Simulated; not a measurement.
Relaxed candidate structures of NaCl:

A. Fm-3m (No. 225), cF8, rock salt type; a = 5.602 Å, b = 5.602 Å, c = 5.602 Å, α = 90.00°, β = 90.00°, γ = 90.00°; Cl 4b (0.500, 0.500, 0.500); Na 4a (0.000, 0.000, 0.000)

B. P6₃/mmc (No. 194), hP4, NiAs type; a = b = 3.8571 Å, c = 6.9858 Å, α = β = 90.00°, γ = 120.00°; Na 2d (0.667, 0.333, 0.250); Cl 2a (0.000, 0.000, 0.000)

C. F-43m (No. 216), cF8, zinc blende type; a = b = c = 6.178 Å, α = β = γ = 90.00°; Cl 4d (0.750, 0.750, 0.750); Na 4a (0.000, 0.000, 0.000)

Q: Order them by energy per atom (lowest first) at the level PBEsol (plane waves to 420 eV, PAW, scalar-relativistic).

A: A (reference, the lowest among the structures calculated here), B (+0.056 eV/atom), C (+0.097 eV/atom)

Q: Give each candidate's band gap.

A: No candidate is metallic. A: 5.01 eV (no spin-orbit coupling); B: 4.38 eV (no spin-orbit coupling); C: 4.84 eV (no spin-orbit coupling).

Each run could gain symmetry but not lose that of its start, so entries can be saddle points. From databases, or of a type measured for this composition: Fm-3m, cF8, rock salt type; P6₃/mmc, hP4, NiAs type; the others are generated cells (placed on structure types, drawn at random, substituted or restacked) that were not matched to a known phase here. Energies are at zero temperature and pressure, without zero-point motion. No spin polarisation in the result.
